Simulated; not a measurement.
**CdS with Se replacing S: gradients before and after relaxing the atoms**

Start: a supercell of CdS (wurtzite type, P6_3mc) built from an entry of the Crystallography Open Database (COD), with all atoms left at the host's positions.

```cif
data_Cd16SeS15
_symmetry_space_group_name_H-M 'P3m1'
_symmetry_Int_Tables_number 156
_cell_length_a 8.3000
_cell_length_b 8.3000
_cell_length_c 13.4740
_cell_angle_alpha 90.000
_cell_angle_beta 90.000
_cell_angle_gamma 120.000
loop_
_atom_site_label
_atom_site_type_symbol
_atom_site_symmetry_multiplicity
_atom_site_Wyckoff_symbol
_atom_site_fract_x
_atom_site_fract_y
_atom_site_fract_z
Cd1 Cd 1 a 0.0000 0.0000 0.0000
Cd2 Cd 1 a 0.0000 0.0000 0.5000
Cd3 Cd 3 d 0.0000 0.5000 0.0000
Cd4 Cd 3 d 0.0000 0.5000 0.5000
Cd9 Cd 3 d 0.1667 0.8333 0.2500
Cd10 Cd 3 d 0.1667 0.8333 0.7500
Cd15 Cd 1 c 0.6667 0.3333 0.2500
Cd16 Cd 1 c 0.6667 0.3333 0.7500
Se Se 1 a 0.0000 0.0000 0.1875
S18 S 1 a 0.0000 0.0000 0.6875
S19 S 3 d 0.0000 0.5000 0.1875
S20 S 3 d 0.0000 0.5000 0.6875
S25 S 3 d 0.1667 0.8333 0.4375
S26 S 3 d 0.1667 0.8333 0.9375
S31 S 1 c 0.6667 0.3333 0.4375
S32 S 1 c 0.6667 0.3333 0.9375
```

One atom of each set is listed.

Computed with an electronic-structure code: DFT, PBE, plane waves and PAW, scalar-relativistic, 420 eV cutoff, Γ-centred 3×3×2 k-points, Fermi–Dirac smearing 0.01 eV.

The largest force at the start is 0.74 eV/Å. Relaxing the ions at fixed cell moves them by 0.112 Å at most (atom 1, Cd) and 0.034 Å rms.

```tsv
site	moved (Å)	first shell before	first shell after	V_zz before (10²¹ V/m²)	η before
Cd1	0.112	1 Se at 2.53 Å, 3 S at 2.54 Å	3 S at 2.53 Å, 1 Se at 2.63 Å	-1.75	0.00
Cd2	0.015	4 S at 2.53–2.54 Å	4 S at 2.53–2.54 Å	-0.38	0.00
Cd3	0.009	4 S at 2.53–2.54 Å	4 S at 2.53–2.54 Å	-0.36	0.03
Cd4	0.012	4 S at 2.53–2.54 Å	4 S at 2.53 Å	-0.36	0.01
Cd9	0.069	3 S at 2.53–2.54 Å, 1 Se at 2.54 Å	3 S at 2.52–2.53 Å, 1 Se at 2.61 Å	-1.26	0.35
Cd10	0.026	4 S at 2.53–2.54 Å	4 S at 2.53–2.54 Å	-0.38	0.02
Cd15	0.005	4 S at 2.53–2.54 Å	4 S at 2.53–2.54 Å	-0.38	0.00
Se	0.013	4 Cd at 2.53–2.54 Å	4 Cd at 2.61–2.63 Å	0.36	0.00
S25	0.035	4 Cd at 2.53–2.54 Å	4 Cd at 2.53 Å	0.12	0.27
S26	0.026	4 Cd at 2.53–2.54 Å	4 Cd at 2.53 Å	0.14	0.84
```

Question: How do the gradients change?

Answer: 

```json
{"site": "Cd1", "V_zz after": "1.76", "η after": "0.00", "change of V_zz": "+3.51"}
{"site": "Cd2", "V_zz after": "0.57", "η after": "0.00", "change of V_zz": "+0.95"}
{"site": "Cd3", "V_zz after": "-0.33", "η after": "0.88", "change of V_zz": "–"}
{"site": "Cd4", "V_zz after": "-0.16", "η after": "0.22", "change of V_zz": "–"}
{"site": "Cd9", "V_zz after": "0.90", "η after": "0.63", "change of V_zz": "+2.16"}
{"site": "Cd10", "V_zz after": "0.38", "η after": "0.88", "change of V_zz": "+0.76"}
{"site": "Cd15", "V_zz after": "0.28", "η after": "0.00", "change of V_zz": "+0.66"}
{"site": "Se", "V_zz after": "0.78", "η after": "0.00", "change of V_zz": "+0.42"}
{"site": "S25", "V_zz after": "-0.43", "η after": "0.41", "change of V_zz": "–"}
{"site": "S26", "V_zz after": "-0.55", "η after": "0.88", "change of V_zz": "–"}
```

The largest change of V_zz along a kept axis is on Cd1, from -1.75 to 1.76. Where |V_zz| stays above 0.1 and the axes keep their order, η moves most on Cd10, from 0.02 to 0.88. V_zz changes sign on Cd1 (same axis), Cd9 (same axis), Cd15 (same axis), Cd10 (axis turned by 33°), Cd2 (same axis), S18 (same axis), S20 (axis turned by 21°), S32 (same axis) (not all in the table). On Cd4, Cd3, S26, S25 the largest principal value lies along another axis in the second run, so the two V_zz can't be compared directly. The table leaves out 6 of the 16 sites, with |V_zz| up to 0.94; their tensors move by 0.64 at most along any direction. The statements above cover all sites. The host's own positions weren't relaxed first, so part of the change far from the defect can be the host's relaxation.

The defect repeats with the cell of 32 atoms, so it feels its images: sites between two images don't show the values beside a lone defect, and zeros or small values of η there can come from the images' arrangement. Cd and S carry a gradient in the pure host already, so the values there aren't the defect's effect alone. Without spin–orbit coupling (the program notes it for Cd) the gradients can shift by some per cent, and by up to a factor of two, as the program warns.
Before: The neighbours have not yet relaxed around the defect (largest force 0.74 eV/Å), so a real crystal will differ.
After: The relaxation keeps the site symmetry 3m of the start, so the impurity can move only along its axis; a start off the site could end lower.

Of two timed runs behind this (inputs of 32 atoms), the shorter needed 49 s of wall time and the longer 2.4 min, on 4 threads of Arm Neoverse V2. Launch command: `dft run input.yaml --threads 4 --pin off --max-ram 8192MiB --backend cpu --events-out ev --progress --plain --runs-dir out`. The machines were shared with other jobs. The program was a development build.
